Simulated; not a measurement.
# PrSi₂Pt: competing structures

Level of theory: DFT PBE, scalar-relativistic, plane waves, PAW, and for the lanthanide a 4f-in-core norm-conserving potential. Settings: cutoff 660 eV, Γ-centred meshes spaced at most about 0.3 Å⁻¹, and about 0.25 Å⁻¹ or finer for metals (2π included), Gaussian smearing. No spin polarisation.

The zero of energy is the elements' standard structures at the same level; no fitted shifts are applied.

These are static total energies at zero pressure. Larger cells and other orderings weren't all tried, so the list isn't exhaustive. Spin–orbit coupling, which can matter for Pt, is left out.

Invented guesses were relaxed alike, and ends that match in structure were merged. ΔE counts from the first row. Coordination counts Si atoms around Pr and Pt (those within 1.25 times the shortest such distance or 1.15 times the sum of covalent radii, 1.27 where that leaves under three; a plus sign parts nearer from farther groups; the shortest distance is added where it exceeds 1.18 times the sum of covalent radii). The ends were matched against large subsets of the Crystallography Open Database and the Materials Project, so a missing match doesn't prove that a structure is unreported.

```
#           reached from  type and space group  atoms  Å³/atom            coordination  ΔE (meV/atom)  gap on mesh (eV)  in databases
1   NaLi2N type (P6/mmm)      P6/mmm (No. 191)      4     23.9  Pr 12 from 3.8 Å, Pt 6              0              0.00      no match
2            random cell       P-6m2 (No. 187)      4     21.6            Pr 3+6, Pt 3            108              0.00      no match
3  TbErTe2 type (P4/mmm)      P4/mmm (No. 123)      4     21.1              Pr 6, Pt 6            233              0.00      no match
4            random cell      P6/mmm (No. 191)      4     21.3              Pr 2, Pt 2            638              0.00      no match
5            random cell      P6/mmm (No. 191)      4     31.2  Pr 6, Pt 12 from 4.0 Å           1156              0.00      no match
```

The lowest: Space group P6/mmm (No. 191), hexagonal, a = 4.409 Å, c = 5.679 Å. Around Pr lie 2 Pt at 2.84 Å and 12 Si at 3.81 Å; Si has 3 Si at 2.55 Å and 3 Pt at 2.55 Å; Pt has 6 Si at 2.55 Å and 2 Pr at 2.84 Å. Its energy over the elements is −0.16 eV/atom. A negative formation energy is needed for stability but isn't enough: competing phases decide. An observed structure of this formula, if there is one, may be missing.

```xyz
4
Lattice="4.4089 0.0000 0.0000 -2.2045 3.8182 0.0000 0.0000 0.0000 5.6791" Properties=species:S:1:pos:R:3 pbc="T T T"
Pr    0.0000    0.0000    2.8396
Si    0.0000    2.5455    0.0000
Si    2.2045    1.2727    0.0000
Pt    0.0000    0.0000    0.0000
```

The second: Space group P-6m2 (No. 187), hexagonal, a = 4.619 Å, c = 4.678 Å. Pr has 3 Si at 2.67 Å, 6 Pt at 3.55 Å and 6 Si at 3.55 Å; Si on its first site has 2 Si at 2.34 Å and 3 Pr at 2.67 Å; Si on its second site has 2 Si at 2.34 Å and 3 Pt at 2.67 Å; around Pt lie 3 Si at 2.67 Å, 6 Pr at 3.55 Å and 6 Si at 3.55 Å. Counting Si atoms around Pr and Pt, the first has Pr 12 from 3.8 Å, Pt 6 and the second has Pr 3+6, Pt 3. The first holds Si–Si nets (shortest 2.55 Å); the second holds Si–Si chains (shortest 2.34 Å). Cells relaxed within their symmetry can be saddle points.

```yaml
crystal:
  lattice:
    - [4.61887, 0.00000, 0.00000]
    - [-2.30944, 4.00006, 0.00000]
    - [0.00000, 0.00000, 4.67753]
  atoms:
    - { symbol: Pr, position: [0.66667, 0.33333, 0.00000] }
    - { symbol: Si, position: [0.00000, 0.00000, 0.00000] }
    - { symbol: Si, position: [0.00000, 0.00000, 0.50000] }
    - { symbol: Pt, position: [0.33333, 0.66667, 0.50000] }
```

Some types were kept out of the candidates beforehand, so the set may lack a known form.

The lanthanide is trivalent by construction, without f bands, f moments or other valences. The reference runs of the other elements, and any phases without the lanthanide, used 420 eV, which shifts energies against them by under 10 meV/atom. The lanthanide's reference is the lowest of its hcp, dhcp and fcc cells.
